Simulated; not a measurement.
# Field gradients of NaZnInS₃O₁₂ from run to run

Cell of run 1: a computed structure from the Materials Project (it need not be an observed phase).

```cif
data_NaZnInS3O12
_symmetry_space_group_name_H-M 'R3c:H'
_symmetry_Int_Tables_number 161
_cell_length_a 8.7616
_cell_length_b 8.7616
_cell_length_c 23.0809
_cell_angle_alpha 90.000
_cell_angle_beta 90.000
_cell_angle_gamma 120.000
loop_
_atom_site_label
_atom_site_type_symbol
_atom_site_symmetry_multiplicity
_atom_site_Wyckoff_symbol
_atom_site_fract_x
_atom_site_fract_y
_atom_site_fract_z
Na Na 6 a 0.0000 0.0000 0.4971
Zn Zn 6 a 0.0000 0.0000 0.3500
In In 6 a 0.0000 0.0000 0.6503
S S 18 b 0.9638 0.3366 0.5843
O13 O 18 b 0.2125 0.0252 0.3026
O19 O 18 b 0.7803 0.9711 0.6974
O25 O 18 b 0.0215 0.8278 0.4113
O31 O 18 b 0.9814 0.1751 0.5886
```

One atom of each set is listed; the run and its k-mesh use a cell of 36 atoms with edges of 9.21, 9.21, 9.21 Å.

All runs are DFT with the program (plane waves and PAW, scalar-relativistic unless spin–orbit coupling is named, Γ-centred meshes, Fermi–Dirac smearing where given) in this cell.

Run 1: PBE, atoms as given; 420 eV, 3×3×3 k-points, smearing 0.02 eV.
Run 2: r2SCAN, atoms as given; 500 eV, 3×3×3 k-points, smearing 0.02 eV.
Run 3: PBE, gradients read without the response of the cores, atoms as given; 420 eV, 3×3×3 k-points, smearing 0.02 eV.

| run | O13 V_zz (η) | O19 V_zz (η) | O25 V_zz (η) | O31 V_zz (η) |
| --- | --- | --- | --- | --- |
| 1 | 14.65 (0.12) | 15.34 (0.17) | 14.37 (0.20) | 15.02 (0.29) |
| 2 | ? | ? | ? | ? |
| 3 | 15.10 (0.12) | 15.80 (0.16) | 14.80 (0.20) | 15.46 (0.29) |

V_zz in 10²¹ V/m²; 4 of the 8 sets of like atoms are followed.

Problem. Estimate the row of run 2.

Solution. O13: 14.95 (0.12); O19: 15.61 (0.16); O25: 14.76 (0.19); O31: 15.39 (0.27). It lies nearest to run 3, from whose tensors on these sites it differs by 0.41 at most (largest principal value of the difference, on O19). Taken one at a time, the functional (r2SCAN with its higher cutoff) moves the tensors on these sites by up to 0.46 (largest principal value of the change, on O31), the response of the cores by 0.45 (O19).

Without spin–orbit coupling (the program notes it for In) the gradients can shift by some per cent, and by up to a factor of two, as the program warns. In runs 1, 3 the atoms aren't at the calculated equilibrium (largest force 0.43, 0.43 eV/Å).

Run times: 3 timed runs behind this (inputs of 36 atoms) took 1.7 to 3.5 min of wall time each, on one thread of Arm Neoverse V1. Launch command: `dft run input.yaml --threads 1 --pin off --max-ram 2560MiB --backend cpu --events-out ev --progress --plain --runs-dir out`. The hosts were shared with other jobs. The program was a development build.
